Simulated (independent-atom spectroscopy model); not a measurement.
**X-ray reflectivity of CeO₂ / Ag / Al₂O₃ / MgO**

Calculated: specular X-ray reflectivity by Parratt recursion with Névot-Croce roughness and Henke factors; no beam divergence or background; θ is the grazing angle of incidence, not 2θ. Photon energy 10000 eV; layers from the top.

| layer | density (g/cm³) | thickness (nm) | roughness of its top (nm) |
| --- | --- | --- | --- |
| CeO₂ | 7.16 | 4.53 | 0.48 |
| Ag | 10.28 | 25.2 | 0.44 |
| Al₂O₃ | 3.56 | 4.01 | 0.98 |
| MgO | 3.58 | substrate | 0.15 |

(θ (°), log₁₀ R): (0.070, -0.02), (0.090, -0.02), (0.110, -0.03), (0.130, -0.04), (0.150, -0.04), (0.170, -0.05), (0.190, -0.06), (0.210, -0.07), (0.230, -0.08), (0.250, -0.10), (0.270, -0.12), (0.290, -0.14), (0.310, -0.18), (0.330, -0.26), (0.350, -0.48), (0.370, -1.28), (0.390, -1.16), (0.410, -1.66), (0.430, -3.13), (0.450, -1.91), (0.470, -2.11), (0.490, -3.46), (0.510, -2.42), (0.530, -2.09), (0.550, -2.29), (0.570, -3.10), (0.590, -2.82), (0.610, -2.27), (0.630, -2.18), (0.650, -2.36), (0.670, -2.79), (0.690, -2.82), (0.710, -2.49), (0.730, -2.37), (0.750, -2.46), (0.770, -2.72), (0.790, -2.97), (0.810, -2.87), (0.830, -2.71), (0.850, -2.70)

The reflectivity stays below one half from 0.35° on. Away from its ends the grid shows 6 minima deeper than 0.02 in log₁₀ R, and log₁₀ R is -2.7 at 0.85°.
